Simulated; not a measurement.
Total density of states per atom from r²SCAN (plane waves, PAW), in 0.25 eV bins, energy from the Fermi level:

```tsv
E (eV)	states/eV/atom
-7.85	0.17
-7.60	0.18
-7.35	0.19
-7.10	0.21
-6.85	0.22
-6.60	0.24
-6.35	0.26
-6.10	0.27
-5.85	0.30
-5.60	0.32
-5.35	0.31
-5.10	0.29
-4.85	0.30
-4.60	0.31
-4.35	0.35
-4.10	0.63
-3.85	0.90
-3.60	0.70
-3.35	0.69
-3.10	0.98
-2.85	1.24
-2.60	1.07
-2.35	0.43
-2.10	0.99
-1.85	1.66
-1.60	2.84
-1.35	2.41
-1.10	1.93
-0.85	1.27
-0.60	0.37
-0.35	0.22
-0.10	0.33
0.15	0.26
0.40	0.27
0.65	0.53
0.90	0.61
1.15	0.58
1.40	0.39
1.65	0.30
1.90	0.24
2.15	0.18
2.40	0.13
2.65	0.13
2.90	0.15
3.15	0.23
3.40	0.30
3.65	0.41
3.90	0.43
4.15	0.41
4.40	0.41
4.65	0.38
```

Task: Which compound is it?
(A) AlCo, nearly CsCl type
(B) TiAl3, I4/mmm (Al on 2b, Al on 4d, Ti on 2a)
(C) P, black phosphorus
(D) Cr, bcc (W type)

Result: A, AlCo, nearly CsCl type. Within 0.5 eV of the Fermi level: Co 3d 70 %, Al 3p 19 %. Projections are on Löwdin-orthogonalised atomic valence shells; empty p or d shells of many metals are not among them.

Space group P4/mmm (nearly CsCl type). The cell lies within 0.08 Å of space group Pm-3m (CsCl type), so the lower symmetry may be a remainder of the relaxation or due to the spin order. The r²SCAN relaxation kept the symmetry of its start, as lowered by the spin order. The final state is antiferromagnetic, chosen from 3 collinear starts compared on coarse meshes (ties went to the first, and starts can fall back to one state), not a proven ground state. Well-ordered real AlCo is cubic and has no magnetic order, so the moments and the tetragonal distortion belong to this r²SCAN calculation, and the density of states is that of the antiferromagnetic state. Other orbital occupations within this spin state were not tried.

Potentials: the later of the program's two PAW sets.
